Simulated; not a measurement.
Trial structure of SmS, not yet relaxed:

```yaml
crystal:
  lattice:
    - [0.00000, 2.93957, 2.93957]
    - [2.93957, 0.00000, 2.93957]
    - [2.93957, 2.93957, 0.00000]
  atoms:
    - { symbol: Sm, position: [0.75000, 0.75000, 0.75000] }
    - { symbol: S, position: [0.00000, 0.00000, 0.00000] }
```

Method: DFT PBE, scalar-relativistic, plane waves, PAW, and for the lanthanide a 4f-in-core norm-conserving potential. Plane waves to 690 eV, a k mesh through Γ of 6×6×6 on the computed 2-atom cell and Gaussian smearing (0.10 eV); no spin polarisation.

Formation energies are uncorrected and refer to the elements' standard structures at the same level.

Problem. What does a single point on this coarse mesh give?

Solution. The pressure is 16.0 GPa (it wants to expand), the largest force is 0.00 eV/Å (symmetry fixes the atoms), and the energy is −1.35 eV/atom against the elements. The shortest distance is 2.55 Å.

Problem. How much does it gain on relaxing, and where does it end?

Solution. Relaxing gains about 0.22 eV/atom (the start's value is from the coarse mesh, so the gain is rough) in 9 ionic steps and ends at −1.58 eV/atom on the finer mesh. The symmetry stays F-43m (No. 216). The end has the zinc blende type. The volume per atom grows by 20.7 %, from 25.4 to 30.7 Å³. The shortest distance goes from 2.55 Å (Sm–S) to 2.71 Å (Sm–S). Conventional cell: a = 6.259 Å. Sm is surrounded by 4 S at 2.71 Å; around S lie 4 Sm at 2.71 Å.

The last run used a 16×16×16 mesh for its 2-atom cell and Gaussian smearing of 0.10 eV. An odd number of valence electrons (the lanthanide is held trivalent, its 4f shell in the core) allows no gap without spin; another valence of the lanthanide, a larger cell or a magnetic state could open one. The reference form of S is held partly by dispersion forces, which this level lacks. The relaxation can't lower the symmetry of the start. A structure relaxed within its symmetry needn't be a true minimum. Another cell of SmS relaxed alike, in Fm-3m, lies 0.45 eV/atom lower, so this cell isn't the stable form at this level.

The lanthanide is trivalent by construction, without f bands, f moments or other valences. The reference runs of the other elements, and any phases without the lanthanide, used 420 eV, which shifts energies against them by under 10 meV/atom. The lanthanide's reference is the lowest of its hcp, dhcp and fcc cells.

Wall time of the runs with 2 atoms in the input, where recorded: PBE single point, 4 s; PBE cell relaxation (3 runs), 24 s to 3.3 min each. They ran on one thread of Arm Neoverse N1. Launch command: `dft run input.yaml --threads 1 --pin off --max-ram 2560MiB --backend cpu --events-out ev --progress --plain --runs-dir out`. Each time covers all that its run computed. The hosts were shared, and the program was a development build.
